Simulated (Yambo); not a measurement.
Yambo run on a free-standing MoSe₂ monolayer (symmetry P-6m2, slab cell 16.3 Å high). The wavefunctions are norm-conserving PBE (stringent potentials; Quantum ESPRESSO, 104 Ry, no spin-orbit coupling) ones on a 6×6×1 mesh (31 occupied bands); a = 3.2834 Å, b = 3.2834 Å, c = 16.3000 Å, α = 90.00°, β = 90.00°, γ = 120.00°.

Yambo input:

```
rim_cut
HF_and_locXC
RandQpts= 1000000
RandGvec= 2 Ry
CUTGeo= "slab z"
EXXRLvcs= 104 Ry
VXCRLvcs= 416 Ry
% QPkrange
 1 | 1 | 31 | 32 |
 4 | 4 | 31 | 32 |
 7 | 7 | 31 | 32 |
%
```

k points by index: 1 = Γ, 4 = M, 7 = K.

The o-*.hf file then holds:

```
#    K-point    Band    Eo [eV]    Ehf [eV]    Vxc [eV]    Vnlxc [eV]
#
    1    31    -0.361720    -1.355750    -15.52499    -16.51902
    1    32    2.919978    7.225446    -16.43805    -12.13258
    4    31    -0.605177    -2.476122    -15.15503    -17.02597
    4    32    1.964714    6.717552    -18.44289    -13.69005
    7    31    0.000000    -0.435451    -16.38299    -16.81844
    7    32    1.552975    5.737842    -17.61180    -13.42693
```
Exchange alone, without screening.

Geometry relaxed with PBE+D3(BJ).
